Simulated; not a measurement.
## LiCmTe2 (NaFeO2-type structure)

Level of theory: DFT, PBE, scalar-relativistic, collinear spin; plane waves to 420 eV with PAW datasets, 10×10×10 k-mesh, Gaussian smearing of 0.05 eV. The datasets are the program's generated set soft_2.

```yaml
crystal:
  lattice:
    - [2.20906, 1.27540, 7.06136]
    - [-2.20906, 1.27540, 7.06136]
    - [0.00000, -2.55080, 7.06136]
  atoms:
    - { symbol: Li, position: [0.50000, 0.50000, 0.50000] }
    - { symbol: Cm, position: [0.00000, 0.00000, 0.00000] }
    - { symbol: Te, position: [0.24709, 0.24709, 0.24709] }
    - { symbol: Te, position: [0.75291, 0.75291, 0.75291] }
```

This is a trial structure made by placing the elements on a prototype's sites, so it needn't be the stable form.

The geometry is fixed. Moments are started on Cm in several ways. q is the propagation vector of an order in a doubled cell, in units of this cell's reciprocal vectors; doubled cells take an equivalent mesh or are counted from a ferromagnetic run in the same cell, unless said otherwise. Energies count from the first row, the state in which the cell was relaxed.

The starts:
- ferromagnetic
- no spin polarisation
- antiparallel, q = (0, 0, 1/2)
- antiparallel, q = (0, 1/2, 1/2)
- antiparallel, q = (1/2, 1/2, 1/2)

Task: Which start ends lowest?

Result: Lowest, alike within 0.5 meV/atom: antiparallel, q = (0, 0, 1/2); antiparallel, q = (0, 1/2, 1/2).

```
                            start  largest typed moment (μB)  ΔE (meV/atom)  gap on the mesh (eV)  P (GPa)  final spin moments (μB)
                    ferromagnetic                      7.43*            0.0                  0.47      0.0                  Cm 6.76
             no spin polarisation                       0.00         1344.4                 metal     -2.6                     none
    antiparallel, q = (0, 0, 1/2)                       7.00           -3.6                  1.08     -0.1           Cm 6.72, -6.72
  antiparallel, q = (0, 1/2, 1/2)                       7.00           -3.6                  1.07     -0.1           Cm 6.72, -6.72
antiparallel, q = (1/2, 1/2, 1/2)                       7.00           -0.6                  0.86      0.0           Cm 6.75, -6.75
```

A star marks runs that didn't start from the typed moments alone: they went on from the state of an earlier run.

The next distinct energy lies only 3.1 meV/atom above the lowest at one geometry; relaxing each state, or a finer mesh, could change the order.

The atoms aren't at rest in: no spin polarisation (forces up to 0.49 eV/Å), so relaxing would lower that row.

The row without spin polarisation prices the pairing of the open shell's electrons, not a magnetic ordering energy.

Only orders that fit these small cells were tried, so the real crystal's order may be another.

Hund's first rule gives Cm³⁺ with 7 f electrons 7 unpaired spins, a spin moment of 7 μB; the run has 6.72 μB on Cm (atomic spheres) and 7.23 f electrons on orthogonalised orbitals. The moment is close to the ion's, so in this run the shell is localised and nearly fully polarised.

Semilocal functionals without a U place occupied f levels too high and empty ones too low, so gaps that touch them come out too small. Spin–orbit coupling is left out. Site moments are of spin, integrated over atomic spheres.

The open shells may stand above their lowest state.

Wall-clock times, where recorded: PBE fixed-volume relaxation (4 atoms), 51 s; PBE single point (5 runs, 4 to 8 atoms), 18 s to 3.4 min each. They ran on 2 threads of Arm Neoverse V2. Launch command: `dft run input.yaml --threads 2 --pin off --max-ram 3072MiB --backend cpu --events-out ev --progress --plain --runs-dir out`. The times give a sense of scale, and aren't a controlled comparison. The hosts were shared, so the times are rough. The program was a development build.
